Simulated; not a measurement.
Input file for the program:

Input:
```yaml
crystal:
  lattice:
    - [-1.6916285784, 1.6916285784, 6.6131284425]
    - [1.6916285784, -1.6916285784, 6.6131284425]
    - [1.6916285784, 1.6916285784, -6.6131284425]
  atoms:
    - { symbol: Pd, position: [0.0, 0.0, 0.0] }
    - { symbol: Bi, position: [0.3670810159, 0.3670810159, 0.0] }
    - { symbol: Bi, position: [0.6329189841, 0.6329189841, 0.0] }
kpoints:
  mp_grid: { grid: [17, 17, 17] }
  band_path:
    path:
      - [[0.0, 0.0, 0.0], [0.0, 0.0, 0.5], [0.25, 0.25, 0.25], [0.0, 0.5, 0.0], [0.0, 0.0, 0.0], [0.5, 0.5, -0.5], [0.2663582228, 0.7336417772, -0.2663582228]]  # Γ-X-P-N-Γ-M-S
      - [[-0.2663582228, 0.2663582228, 0.2663582228], [0.0, 0.0, 0.0]]  # S_0-Γ
      - [[0.0, 0.0, 0.5], [-0.0327164457, 0.0327164457, 0.5]]  # X-R
      - [[0.5, 0.5, -0.0327164457], [0.5, 0.5, -0.5]]  # G-M
    npoints: 12
hamiltonian:
  xc: r2scan
  pseudopotentials: { kind: paw }
scf:
  n_extra_bands: 8
  convergence: { dr2_threshold: 0.0000000001 }
  occupations: { method: gaussian, width: 0.1 }
checkpoint: { write: metal.run }
output:
  forces: true
  stress: true
  eigenvalues: true
  cutoff_correction: 700 eV
  dos:
    e_range: [-15.0, 12.0]
    de: 0.05
    nscf_kmesh: { grid: [26, 26, 26] }
    projected: { site_lists: { cell: [Bi, Pd] } }
```

Output (shortened):

```
basis.fft_grid_basis auto: the FFT boxes are laid along the combinations [[1, 0, 1], [0, 1, 1], [0, 0, 1]] of the cell's own vectors, 3.383, 3.383 and 7.033 Å …
Pseudopotential: Pd, paw, valence charge 18
Pseudopotential: Bi, paw, valence charge 15
Functional definition: r2SCAN
Crystal: 3 atoms, lattice volume = 75.697 Å³
Basis set: ecut = 500 eV, 1917 PW (Γ), FFT grids on a1+a3, a2+a3, a3, exchange–correlation on 100×100×216 points (64 copies of the dense FFT grid, shifted against one another)
Bands: 32, of which v1, the nominal top of the filled ones, is band 24 counted from 1 (23 counted from 0)
Symmetry: 16 space group operations
Space group: I4/mmm (ITA 139), of the structure as read, at distance tolerance 4.2e-5 Å
k-points: 405 of 4913
SCF iter   1: F=—  HF=-31808.301783 eV  |F-HF|=—  |Δ(HF+E_count)|=         —  Δρ=7.92e-3  dr2=4.11e-2  dr2_τ=9.26e-3  ethr=1.77e-3  ⟨swp⟩=7.9  Hψ=59804  notcnv=0  defer=162
preconditioner: auto → Kerker (q_TF=auto, 2.529 Å⁻¹)
SCF iter   2: F=—  HF=-31808.316857 eV  |F-HF|=—  |Δ(HF+E_count)|=   1.51e-2  Δρ=4.04e-3  dr2=6.71e-3  dr2_τ=9.05e-4  ethr=8.55e-5  ⟨swp⟩=2.0  Hψ=18781  notcnv=0  defer=362
SCF iter   3: F=—  HF=-31808.317311 eV  |F-HF|=—  |Δ(HF+E_count)|=   4.54e-4  Δρ=1.88e-3  dr2=2.43e-3  dr2_τ=8.98e-5  ethr=1.40e-5  ⟨swp⟩=2.9  Hψ=21995  notcnv=0  defer=362
SCF iter   4: F=—  HF=-31808.317499 eV  |F-HF|=—  |Δ(HF+E_count)|=   1.88e-4  Δρ=4.26e-4  dr2=2.32e-4  dr2_τ=5.00e-6  ethr=5.06e-6  ⟨swp⟩=2.1  Hψ=16109  notcnv=0  defer=362
SCF iter   5: F=—  HF=-31808.317565 eV  |F-HF|=—  |Δ(HF+E_count)|=   6.57e-5  Δρ=1.64e-4  dr2=2.71e-5  dr2_τ=6.03e-7  ethr=4.83e-7  ⟨swp⟩=2.0  Hψ=15761  notcnv=0  defer=362
SCF iter   6: F=—  HF=-31808.317572 eV  |F-HF|=—  |Δ(HF+E_count)|=   7.28e-6  Δρ=4.47e-5  dr2=2.63e-6  dr2_τ=8.43e-8  ethr=5.64e-8  ⟨swp⟩=2.0  Hψ=15768  notcnv=0  defer=362
SCF iter   7: F=—  HF=-31808.317575 eV  |F-HF|=—  |Δ(HF+E_count)|=   3.22e-6  Δρ=1.34e-5  dr2=3.32e-7  dr2_τ=3.68e-9  ethr=5.49e-9  ⟨swp⟩=2.0  Hψ=15781  notcnv=0  defer=362
SCF iter   8: F=—  HF=-31808.317575 eV  |F-HF|=—  |Δ(HF+E_count)|=   8.36e-8  Δρ=3.07e-6  dr2=2.03e-8  dr2_τ=8.90e-11  ethr=6.92e-10  ⟨swp⟩=2.0  Hψ=15785  notcnv=0  defer=362
SCF iter  11: F=-31808.317575 eV  HF=-31808.317575 eV  |F-HF|=3.64e-12  |Δ(HF+E_count)|=  9.46e-11  Δρ=1.36e-7  dr2=2.72e-11  dr2_τ=2.81e-13  ethr=1.00e-12  ⟨swp⟩=10.6  Hψ=65101  notcnv=0
SCF 1 converged in 11 iterations: F = -31808.317575 eV  dr2 = 2.72e-11
NSCF: frozen V_eff on 112 k-points
NSCF: frozen V_eff on 1330 k-points
SCF converged after 11 iterations
Free energy (F): -31808.317575 eV
Harris-Foulkes:  -31808.317575 eV  (|F-HF|=3.64e-12)
Internal energy: -31808.311615 eV  (E = F + TS)
E sigma→0 (E₀):  -31808.314595 eV
Entropy (-TS):   -0.005961 eV (-1.987 meV/atom)
Estimated correction to a cutoff of 700 eV: -0.007206 eV
Fermi energy:    13.795876 eV
--- Per-component energies (eV) ---
  E_band       = -402.240506
  E_kinetic    = 1119.283994
  E_local      = -5709.404334  (includes V_loc(G=0)·N_el)
  E_nonlocal   = 1341.470790
  E_hartree    = 2147.309657
  E_xc         = -442.054683
  E_vxc        = -545.993664  (∫ρ·V_xc dr)
  E_paw        = -25150.767842  (= ΣΔE_a)
  E_vpaw       = -941.258223  (= ΣTr[D̂ρ^β])
  E_aug_tail   = -0.000408  (compensation charges beyond the density's cutoff)
  E_vtau       = 39.042326  (kinetic-family band-sum trace: ∫τ·v_τ [+ j·A + Jᵃ·Aᵃ] dr)
  E_ewald      = -5115.447795
  E_core_change = 1.299008  (= ΣΔE_core)
  E_smearing   = -0.005961  (= −TS)
  E_closure    = 0.000000  (closes the sum)
  Σ components = -31808.317575   (vs F -31808.317575, Δ=0.00e0)
  [band-id]    e_kinetic+e_local+e_nonlocal+2·e_hartree+e_vxc+e_vpaw+e_augmentation_tail+e_vtau = -402.240205   (vs E_band -402.240506, Δ=3.01e-4)
--- Forces (eV/Å), atoms counted from 1 ---
  atom   1  Pd     0.00000000     0.00000000     0.00000000
  atom   2  Bi     0.00000000     0.00000000    -0.00022673
  atom   3  Bi     0.00000000     0.00000000     0.00022673
  max |Σ_I F_I| component: 1.08e-19 eV/Å
--- Stress (GPa, compression-positive) ---
        0.006140       0.000000       0.000000
        0.000000       0.006140       0.000000
        0.000000       0.000000      -0.005834
  P = ⅓ Tr σ = 0.0021 GPa (0.021 kbar)
--- Band table (eV; the first three rows and the last of 405) ---
  k-point 0: bands = ["-73.3376", "-38.2618", "-38.2562", "-38.2562", "-10.3150", "-10.3114", "-10.2445", "-10.1714", "-10.1168", "-10.1168", "-10.1112", "-10.1112", "-10.0803", "-10.0717", "-0.1906", "1.6144", "7.4285", "9.7054", "10.4453", "10.4453", …
  k-point 1: bands = ["-73.3375", "-38.2616", "-38.2569", "-38.2569", "-10.3043", "-10.3009", "-10.2403", "-10.1669", "-10.1192", "-10.1173", "-10.1155", "-10.1132", "-10.0843", "-10.0763", "-0.1018", "1.6767", "7.5349", "9.7266", "10.3952", "10.4717", …
  k-point 2: bands = ["-73.3373", "-38.2612", "-38.2589", "-38.2588", "-10.2736", "-10.2705", "-10.2285", "-10.1547", "-10.1274", "-10.1261", "-10.1188", "-10.1188", "-10.0960", "-10.0894", "0.1610", "1.8621", "7.8426", "9.7888", "10.2445", "10.5537", …
  k-point 404: bands = ["-73.3375", "-38.2617", "-38.2570", "-38.2562", "-10.3149", "-10.3011", "-10.2443", "-10.1663", "-10.1388", "-10.1361", "-10.0939", "-10.0919", "-10.0789", "-10.0771", "0.4763", "0.6766", "9.1128", "9.7148", "10.3419", "10.4859", …
```

Cost: about 4 core-minutes (a rough figure) on shared cores.

The workflow started from an entry of the Crystallography Open Database (COD), which files this formula under 2 space groups. Whether it is the stable phase at ambient conditions was not checked. The cell was relaxed with r²SCAN under the symmetry of its start; whether a distortion lowers the energy is not shown. No spin polarisation was allowed. Spin–orbit coupling is left out wherever it is not named.

Potentials: the later of the program's two PAW sets.

The program is a plane-wave DFT code.
